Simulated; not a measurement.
## How hard is it to compress?

A comparison from first-principles data. Bulk modulus and its pressure derivative give the pressure that a small compression needs; a soft, simple solid makes a sensitive pressure gauge, a stiff one a good anvil or seat.

fcc Au serves as the reference. Hydrostatic compression by 2 % of the volume (V₀/V = 1.0204), no change of phase.

### Data

Methods, by column: B₀, B₀′: r²SCAN, Birch–Murnaghan fit of energy against volume; volume per atom: r²SCAN, relaxed cell.

Model: linear estimate = B₀ × compression; P = (B₀/B₀′)[(V₀/V)^B₀′ − 1]; modulus under load = B₀ + B₀′P; relative pressure = P/P_ref.

```tsv
crystal	B₀ (GPa)	B₀′	V (Å³/atom)	linear estimate (GPa)	Murnaghan pressure (GPa)	modulus there (GPa)	pressure (relative)
BaSn (Cmcm, oS8)	30.2	4.7	39.95	0.60	0.6398	33.2	0.195
SrSi (Cmcm, oS8)	46.2	4.6	27.68	0.92	0.9777	50.7	0.30
fcc Au, reference	153	5.9	17.53	3.1	3.281	172	1.00
NbB (Cmcm, oS8)	271	4.1	11.42	5.4	5.706	294	1.74
YSi (Cmcm, oS8)	92.9	4.1	21.73	1.9	1.956	101	0.60
SrCl2 (fluorite)	37.5	4.5	28.52	0.75	0.7928	41.1	0.24
YGa (Cmcm, oS8)	71.5	4.1	23.91	1.4	1.505	77.7	0.46
CrB (Cmcm, oS8)	318	4.2	8.21	6.4	6.702	346	2.0
SrGaSn (P6₃/mmc, hP12)	40.5	4.0	28.44	0.81	0.8518	43.9	0.26
```

Runs started from generated or typed cells of the structure named: fcc Au. Not checked to be the ambient phase: BaSn (Cmcm, oS8); SrSi (Cmcm, oS8); NbB (Cmcm, oS8); YGa (Cmcm, oS8); CrB (Cmcm, oS8); SrGaSn (P6₃/mmc, hP12). No claim is made that these are known or stable phases: YSi (Cmcm, oS8). Run without spin polarisation: CrB (Cmcm, oS8). Spin–orbit coupling is left out unless named.

### Worked example

For SrSi (Cmcm, oS8), step by step:

1. linear estimate: 46.2 × 2/100 = 0.92 GPa
2. P = (46.2/4.6) × (1.0204^4.6 − 1) = 0.9777 GPa
3. modulus there: 46.2 + 4.6 × 0.9777 = 50.7 GPa
4. relative pressure: 0.9777/3.281 = 0.30

### Result

By relative pressure (highest first): CrB (Cmcm, oS8) (2.0 ± 0.10), NbB (Cmcm, oS8) (1.74 ± 0.087), fcc Au (1.00 ± 0.050), YSi (Cmcm, oS8) (0.60 ± 0.030), YGa (Cmcm, oS8) (0.46 ± 0.023), SrSi (Cmcm, oS8) (0.30 ± 0.015), SrGaSn (P6₃/mmc, hP12) (0.26 ± 0.013), SrCl2 (0.24 ± 0.012), BaSn (Cmcm, oS8) (0.195 ± 0.0098). The ± follows from allowances picked for this note (B₀ 5 %, B₀′ 0.4), carried to first order and added in quadrature, each row's own inputs moving alone; ≈ joins neighbours closer than their two ± added in quadrature.

B₀ falls with volume per atom in these rows (rank correlation −1.00 over 9 rows). The usual reason: a modulus is an energy per volume, so compact lattices are stiff.

### Caveats

B₀′ is the least certain number of such a fit, often by half a unit. Where several phases of a formula are at hand, those over 0.1 eV/atom above the lowest were not drawn (by r²SCAN where it compared them, else by the largest value; a layered or molecular lowest phase counts only with a dispersion term); other phases could lie lower still. Rows were sampled with a lean to familiar crystals, related or not, whatever their agreement with measurement; tables with many equal figures were not kept. Limits of the draw: no layered crystals, B₀′ of 2 to 8; no unfamiliar magnets, and cubic perovskites only if shown or known to be stable. As a rule kept out of such tables: 4f compounds, open-shell compounds run without a Hubbard term, cells found unstable in the tests at hand, cells close to a higher symmetry, and runs set to a pressure or over 12 % in volume from the crystal's fullest run.
